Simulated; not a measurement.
SrN₂ (MoSi2 or CaC2 type, I4/mmm), DFT-r²SCAN with PAW potentials, all energies at zero smearing, with the estimated change up to a 700 eV cutoff added, with one set of potentials and settings (totals compare only within such a set). Cell of 3 atoms (1 Sr, 2 N): -4326.585 eV.

```tsv
element	reference phase	E (eV/atom)
Sr	P6_3/mmc, 2 atoms in the cell	-3555.1144
N	Pa-3, 8 atoms in the cell	-384.8315
```

Formation energy per atom, worked out: (-4326.585 − 1×(-3555.1144) − 2×(-384.8315))/3 = -0.602 eV/atom (-58 kJ per mol of atoms), at 0 K, without zero-point energy or fitted corrections.

The workflow started from a Materials Project entry (that database holds measured and hypothetical structures alike); the Crystallography Open Database copy checked does not list it. Whether it is the stable phase at ambient conditions was not checked. The r²SCAN relaxation kept the symmetry of its start; whether a distortion lowers the energy is not shown. The references are the lowest solids computed at this level, not always the standard phases (solids in place of the gases).

Potentials: the later of the program's two PAW sets.
